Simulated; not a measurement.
The relaxed structure here is a generated cell of MgZn2: the first start was made by a random draw of sites in a space group, and the end was not matched to a known phase here, so it may be hypothetical. Known forms of MgZn2 include space group No. 194.

A relaxed structure of MgZn2. Space group P4/mmm (No. 123). Computed with PBEsol (plane waves to 420 eV, PAW, scalar-relativistic).

Space group P4/mmm (No. 123); a = 2.8298 Å, b = 2.8298 Å, c = 6.5790 Å, α = 90.00°, β = 90.00°, γ = 90.00°

```
atom  site  symmetry       x       y       z
----  ----  --------  ------  ------  ------
Mg      1c     4/mmm  0.5000  0.5000  0.0000
Zn      2g       4mm  0.0000  0.0000  0.3135
```

For MgZn2, the volume per atom comes out as 17.56 Å³ and the density is 4.89 g/cm³. The band gap is zero (metallic), the density of states at the Fermi level is about 0.38 states/eV/atom (0.05 eV Fermi–Dirac broadening, 16×16×7 k-mesh) and the shortest distances is Zn–Zn 2.45 Å; Mg–Mg 2.83 Å; Mg–Zn 2.87 Å. The k-mesh is 16×16×7.

No spin polarisation in the result.

The run could not lose the symmetry of its start: the end is stationary, and may be a saddle point rather than a minimum.
